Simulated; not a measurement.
Input file:

```yaml
crystal:
  lattice:
    - [2.8928982123, 0.0, 0.0]
    - [-1.4464491061, 2.5053233424, 0.0]
    - [0.0, 0.0, 4.6071761258]
  atoms:
    - { symbol: Ir, position: [0.3333333333, 0.6666666667, 0.25201] }
    - { symbol: Ir, position: [0.6666666667, 0.3333333333, 0.74799] }
    - { symbol: C, position: [0.0, 0.0, 0.0] }
basis:
  ecutwfc: 420
kpoints:
  mp_grid: { grid: [18, 18, 10] }
hamiltonian:
  xc: pbesol
scf:
  occupations: { method: gaussian, width: 0.1 }
output:
  forces: true
  stress: true
  eigenvalues: true
```

Command:
```bash
dft run input.yaml --threads 1 --pin off --max-ram 1331MiB --backend cpu --events-out ev --progress --plain --runs-dir out
```

Method: DFT PBEsol, scalar-relativistic, plane waves, PAW.

Abridged output (final results; tables in files aren't shown):

```
SCF 1 converged in 6 iterations: F = -23842.094036 eV  dr2 = 7.12e-9
SCF converged after 6 iterations
Free energy (F): -23842.094036 eV
Harris-Foulkes:  -23842.094036 eV  (|F-HF|=4.86e-9)
Internal energy: -23842.084294 eV  (E = F + TS)
E sigma→0 (E₀):  -23842.089165 eV
Entropy (-TS):   -0.009742 eV (-3.247 meV/atom)
Fermi energy:    24.392880 eV
--- Per-component energies (eV) ---
  E_band       = -158.122258
  E_kinetic    = 1348.961545
  E_local      = -2355.402522  (includes V_loc(G=0)·N_el)
  E_nonlocal   = 180.855704
  E_hartree    = 903.941166
  E_xc         = -583.553895
  E_vxc        = -662.462473  (∫ρ·V_xc dr)
  E_paw        = -18274.535467  (= ΣΔE_a)
  E_vpaw       = -477.956936  (= ΣTr[D̂ρ^β])
  E_aug_tail   = 0.000115  (compensation charges beyond the density's cutoff)
  E_ewald      = -5062.902610
  E_core_change = 0.551670  (= ΣΔE_core)
  E_smearing   = -0.009742  (= −TS)
--- Forces (eV/Å), atoms counted from 1 ---
  atom   1  Ir     0.00000000     0.00000000     2.03418332
  atom   2  Ir     0.00000000     0.00000000    -2.03418332
  atom   3  C      0.00000000     0.00000000     0.00000000
--- Stress (GPa, compression-positive) ---
       24.936452       0.000000       0.000000
        0.000000      24.936452       0.000000
        0.000000       0.000000      35.674978
  P = ⅓ Tr σ = 28.5160 GPa (285.160 kbar)
--- Band table (eV; the first three rows and the last of 330) ---
  k-point 0: bands = ["-68.2852", "-68.2491", "-25.5314", "-25.0909", "-25.0909", "-25.0173", "-25.0173", "-25.0075", "8.4151", "14.5040", "17.6353", "17.6353", "19.5971", "20.3783", "20.7696", "20.7696", "21.2071", "21.2071", "22.7388", "22.7388", "24.8058", "29.9651", "29.9651"]
  k-point 1: bands = ["-68.2843", "-68.2500", "-25.5190", "-25.0892", "-25.0892", "-25.0207", "-25.0191", "-25.0191", "8.4591", "14.4533", "17.6000", "17.6000", "19.5252", "20.3306", "20.7158", "20.7158", "21.2872", "21.2872", "22.8361", "22.8361", "25.0048", "29.7978", "29.7978"]
  k-point 2: bands = ["-68.2818", "-68.2526", "-25.4831", "-25.0840", "-25.0840", "-25.0588", "-25.0243", "-25.0243", "8.5792", "14.3103", "17.5149", "17.5149", "19.3644", "20.2181", "20.5515", "20.5515", "21.5666", "21.5666", "23.0458", "23.0458", "25.5002", "29.3711", "29.3711"]
  k-point 329: bands = ["-68.2458", "-68.2458", "-25.4078", "-25.4078", "-25.3124", "-25.2962", "-25.0936", "-25.0936", "10.8405", "15.4685", "15.4685", "17.2282", "19.6480", "20.0134", "20.0134", "21.6358", "23.0044", "23.0044", "25.5934", "25.5934", "28.2687", "28.2766", "29.1595"]
```

The calculation finished and met its thresholds.

Spin–orbit coupling is left out, which can shift energies with elements as heavy as these.

Time and hardware: the PBEsol single point behind this (3 atoms in its input) took 6.9 s of wall time on one thread (processor not recorded). The program was a development build.
